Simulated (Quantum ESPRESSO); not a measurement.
# Kohn-Sham bands of BN monolayer

```
CELL_PARAMETERS angstrom
      2.50164     0.00000     0.00000
     -1.25082     2.16648     0.00000
      0.00000     0.00000    14.00000
ATOMIC_POSITIONS crystal
  B  0.66667 0.33333 0.00000
  N  0.00000 0.00000 0.00000
```

Structure: Materials Project mp-7991, symmetrised, not relaxed again. Computed values, not measurements, from PBEsol: Quantum ESPRESSO (norm-conserving PseudoDojo potentials, cutoff 68 Ry, no spin polarisation, no spin-orbit coupling) on a Γ-centred 18×18×1 mesh, then Wannier90. Density: 18×18×1 mesh, cold smearing 0.01 Ry. The layer is cut from the bulk entry, unrelaxed, and repeats every 14.0 Å along c.

Q: List the Kohn-Sham levels between −8 and 7.7 eV relative to the valence-band maximum at the high-symmetry points, as a band run of pw.x on that density gives them (levels within 2 meV counted together).

A: 
```tsv
point	k (reciprocal lattice)	levels (eV)
Γ	0.000 0.000 0.000	-5.31, -1.31 (×2), 4.81, 5.89, 6.39
M	0.500 0.000 0.000	-4.14, -0.92, 4.77
K	0.333 0.333 0.000	-7.99, -7.15, 0.00, 4.66
```
